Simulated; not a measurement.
**TbAl₂Ge₂: computed property card**

TbAl₂Ge₂:
```cif
data_Al2Ge2Tb
_chemical_formula_sum 'Tb1 Al2 Ge2'
_space_group_name_H-M_alt 'P 1'
_space_group_IT_number 1
_cell_length_a 4.24138
_cell_length_b 4.24138
_cell_length_c 6.69478
_cell_angle_alpha 90.000
_cell_angle_beta 90.000
_cell_angle_gamma 120.000
loop_
_space_group_symop_operation_xyz
  'x, y, z'
loop_
_atom_site_label
_atom_site_type_symbol
_atom_site_fract_x
_atom_site_fract_y
_atom_site_fract_z
_atom_site_occupancy
Tb1 Tb 0.00000 0.00000 0.00000 1
Al1 Al 0.66667 0.33333 0.35825 1
Al2 Al 0.33333 0.66667 0.64175 1
Ge1 Ge 0.66667 0.33333 0.73970 1
Ge2 Ge 0.33333 0.66667 0.26030 1
```
The run started spin-polarised and ended ferromagnetic.

Space group P-3m1 (No. 164); conventional cell a = b = 4.241 Å, c = 6.695 Å, α = β = 90.00°, γ = 120.00°.

Method: plane-wave PAW r²SCAN. The cell and atoms are relaxed at this level. Other levels are named where they apply.

### Cell and energy

```json
{
  "volume_per_atom": "20.86 Å³",
  "density": "5.70 g/cm³"
}
```

### Electronic structure

```json
{
  "electronic_character": "metallic (no gap)",
  "Density of states at the Fermi level": "0.62 states/eV per atom (mean over ±0.08 eV)"
}
```

### Magnetism

```json
{
  "magnetic_order": "ferromagnetic",
  "net_moment": "1.19 μB per atom"
}
```

The first step of the workflow began from a Materials Project structure, measured or hypothetical; the Crystallography Open Database files this formula in space group No. 164, but the cells were not matched. Whether it is the stable phase at ambient conditions was not checked. Symmetry was held in the r²SCAN relaxation; whether a distortion lowers the energy is not shown. Magnetic state: ferromagnetic, the only order run, not a proven ground state. The cell computed holds one magnetic atom, so no antiferromagnetic order was within reach. The 4f shell is in the valence, and the state reached may lie above the lowest one. Other orbital occupations within this spin state were not tried. No Hubbard U is applied. Spin–orbit coupling is left out wherever it is not named.

Potentials: the later of the program's two PAW sets.
